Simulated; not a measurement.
Input and command of a calculation (plane waves; scalar-relativistic PAW potentials unless the input names others):

```yaml
crystal:
  lattice:
    - [2.5895481667, 1.4950763311, 5.0688677473]
    - [-2.5895481667, 1.4950763311, 5.0688677473]
    - [0.0, -2.9901526622, 5.0688677473]
  atoms:
    - { symbol: Mo, position: [0.5725519686, 0.9274480314, 0.25] }
    - { symbol: Mo, position: [0.25, 0.5725519686, 0.9274480314] }
    - { symbol: Mo, position: [0.9274480314, 0.25, 0.5725519686] }
    - { symbol: Mo, position: [0.4274480314, 0.0725519686, 0.75] }
    - { symbol: Mo, position: [0.75, 0.4274480314, 0.0725519686] }
    - { symbol: Mo, position: [0.0725519686, 0.75, 0.4274480314] }
    - { symbol: C, position: [0.3402262006, 0.3402262006, 0.3402262006] }
    - { symbol: C, position: [0.1597737994, 0.1597737994, 0.1597737994] }
    - { symbol: C, position: [0.6597737994, 0.6597737994, 0.6597737994] }
    - { symbol: C, position: [0.8402262006, 0.8402262006, 0.8402262006] }
basis:
  ecutwfc: 420
kpoints:
  mp_grid: { grid: [10, 10, 10] }
hamiltonian:
  xc: pbe
scf:
  occupations: { method: gaussian, width: 0.1 }
output:
  forces: true
  eigenvalues: true
  stress: true
```

```bash
dft run input.yaml --threads 1 --pin off --max-ram 2560MiB --backend cpu --events-out ev --progress --plain --runs-dir out
```

Abridged log:
```
Pseudopotentials: kind: paw
Pseudopotential: Mo, paw, valence charge 14, recommended cutoff 420 eV (normal)
Pseudopotential: C, paw, valence charge 4, recommended cutoff 420 eV (normal)
Functional definition: PBE
Crystal: 10 atoms, lattice volume = 117.747 Å³
Basis set: ecut = 420 eV, 2303 PW (Γ), exchange–correlation on 80×80×80 points (8 copies of the dense FFT grid, shifted against one another)
Bands: 60, of which v1, the nominal top of the filled ones, is band 50 counted from 1 (49 counted from 0)
Symmetry: 12 space group operations
Space group: R-3c (ITA 167), of the structure as read, at distance tolerance 4.9e-5 Å
k-points: 116 of 1000
Initial density: superposition of atomic densities (neutral atoms: chi_scale 0, normalization atom), corrected by the library's trained network
Initial wavefunctions: pseudopotential atomic-orbital guess
Functional: x = pbe(κ = 0.804, μ = 0.21951497), c = pbe(β = 0.06672455)
SCF iter   1: F=—  HF=-30740.636877 eV  |F-HF|=—  |Δ(HF+E_count)|=         —  Δρ=7.73e-3  dr2=2.88e-2  ethr=1.77e-3  ⟨swp⟩=5.6  Hψ=24163  notcnv=0
SCF iter   2: F=—  HF=-30740.638644 eV  |F-HF|=—  |Δ(HF+E_count)|=   1.77e-3  Δρ=4.16e-3  dr2=7.69e-3  ethr=2.88e-5  ⟨swp⟩=2.3  Hψ=9829  notcnv=0
SCF iter   3: F=—  HF=-30740.639878 eV  |F-HF|=—  |Δ(HF+E_count)|=   1.23e-3  Δρ=5.44e-4  dr2=2.59e-4  ethr=7.69e-6  ⟨swp⟩=2.0  Hψ=9053  notcnv=0
SCF iter   4: F=—  HF=-30740.639877 eV  |F-HF|=—  |Δ(HF+E_count)|=   1.43e-6  Δρ=1.01e-4  dr2=1.48e-5  ethr=2.59e-7  ⟨swp⟩=2.3  Hψ=9714  notcnv=0
SCF iter   5: F=—  HF=-30740.639872 eV  |F-HF|=—  |Δ(HF+E_count)|=   5.15e-6  Δρ=2.27e-5  dr2=8.10e-7  ethr=1.48e-8  ⟨swp⟩=2.0  Hψ=8914  notcnv=0
SCF iter   6: F=-30740.639871 eV  HF=-30740.639871 eV  |F-HF|=5.57e-9  |Δ(HF+E_count)|=   1.37e-7  Δρ=5.14e-6  dr2=3.03e-8  ethr=1.00e-10  ⟨swp⟩=9.3  Hψ=26767  notcnv=0
SCF 1 converged in 6 iterations: F = -30740.639871 eV  dr2 = 3.03e-8
SCF converged after 6 iterations
Free energy (F): -30740.639871 eV
Harris-Foulkes:  -30740.639871 eV  (|F-HF|=5.57e-9)
Internal energy: -30740.600793 eV  (E = F + TS)
E sigma→0 (E₀):  -30740.620332 eV
Entropy (-TS):   -0.039078 eV (-3.908 meV/atom)
Fermi energy:    19.544158 eV
--- Forces (eV/Å), atoms counted from 1 ---
  atom   1  Mo     0.00018134     0.00000000     0.00000000
  atom   2  Mo    -0.00009067     0.00015705     0.00000000
  atom   3  Mo    -0.00009067    -0.00015705     0.00000000
  atom   4  Mo    -0.00018134     0.00000000     0.00000000
  atom   5  Mo     0.00009067    -0.00015705     0.00000000
  atom   6  Mo     0.00009067     0.00015705     0.00000000
  atom   7  C      0.00000000     0.00000000     0.00105981
  atom   8  C      0.00000000     0.00000000    -0.00105981
  atom   9  C      0.00000000     0.00000000    -0.00105981
  atom  10  C      0.00000000     0.00000000     0.00105981
--- Stress (GPa, compression-positive) ---
       -0.011213       0.000000       0.000000
        0.000000      -0.011213       0.000000
        0.000000       0.000000       0.004899
  P = ⅓ Tr σ = -0.0058 GPa (-0.058 kbar)
```

Apart from outputs, empty bands and the relaxation, which only the reference makes, the input differs from a reference run on usual settings in kpoints.mp_grid.grid: [12, 12, 12] → [10, 10, 10]. The reference, at the same geometry, ended its own course with pressure 0.00 GPa, largest force 0.001 eV/Å, no gap on the mesh. This run converged in 6 SCF iterations with an energy at zero smearing 0.21 meV/atom below the reference's, pressure -0.01 GPa, largest force 0.001 eV/Å, no gap on the mesh. Its k mesh is looser than usual, yet energy, pressure and forces hardly moved.

It took 32 s on 1 thread of Arm Neoverse V2 (shared host), peak memory 0.76 GiB.